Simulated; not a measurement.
The relaxed structure here is a generated cell of Fe: the first start was made by placing the elements on the sites of a structure type, and the end was not matched to a known phase here, so it may be hypothetical. Known forms of Fe include space group No. 229.

A relaxed structure of Fe. All values below come from r2SCAN (plane waves to 500 eV, PAW, scalar-relativistic).

```
CELL_PARAMETERS angstrom
      4.20956     0.00000     0.00000
     -2.10478     3.64559     0.00000
      0.00000     0.00000     2.40347
ATOMIC_POSITIONS crystal
  Fe 0.00000 0.00000 0.00000
  Fe 0.33333 0.66667 0.50000
  Fe 0.66667 0.33333 0.50000
```

Problem. Determine the symmetry and give the standard cell with its independent sites.

Solution. Space group P6/mmm (No. 191); a = 4.210 Å, b = 4.210 Å, c = 2.403 Å, α = 90.00°, β = 90.00°, γ = 120.00°

```csv
atom,site,symmetry,x,y,z
Fe,1a,6/mmm,0.0000,0.0000,0.0000
Fe,2d,-6m2,0.3333,0.6667,0.5000
```

Problem. Give the shortest distances between elements (the closest pairs, up to four, under 3.6 Å).

Solution. Fe–Fe 2.40 Å.

```yaml
volume_per_atom: 12.29 Å³
density: 7.54 g/cm³
band_gap: zero (metallic)
Density of states at the Fermi level: about 0.63 states/eV/atom (0.05 eV Fermi–Dirac broadening, 13×13×19 k-mesh)
magnetic_moment: net 2.82 μB/atom, ferromagnetic
```

Spin state reached: ferromagnetic (net 2.82 μB/atom), from parallel starting moments; other spin orders were not run from this start. r2SCAN tends to overstate moments in metals.

The run could not lose the symmetry of its start, so the end can be a saddle point.

All atoms sit on sites fixed by symmetry, so only the cell could relax.
